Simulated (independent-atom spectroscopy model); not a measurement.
# Tl₃Cd₂I₇: electron backscattering and penetration

Material: Tl₃Cd₂I₇, density 5.917 g/cm³ (from a DFT-relaxed cell). Monte Carlo simulation with 6000 electron tracks, free-atom Dirac elastic cross sections and the Joy-Luo stopping power; no straggling, secondaries or channelling.

Input settings:

```yaml
task: "sem"
elements: ["Tl", "Cd", "I"]
counts: [3, 2, 7]
density: 5.917   # g/cm^3
beam_energy: [3, 15, 30]   # keV
tilt: 0   # deg
```

Beam tilt 0° from the normal.

```
beam (keV)  backscatter coefficient  mean exit energy / beam energy  depth holding 99 % of tracks (nm)  median deposition depth (nm)  radius holding 90 % of exits (nm)
         3                     0.42                            0.73                                100                            29                                 45
        15                     0.44                            0.75                               1100                           300                                550
        30                     0.44                            0.76                               3200                           920                               1600
```

Run: 1.4 s of CPU time on 1 thread of Intel(R) Xeon(R) Processor @ 2.60GHz (shared host), peak memory 0.87 GiB.
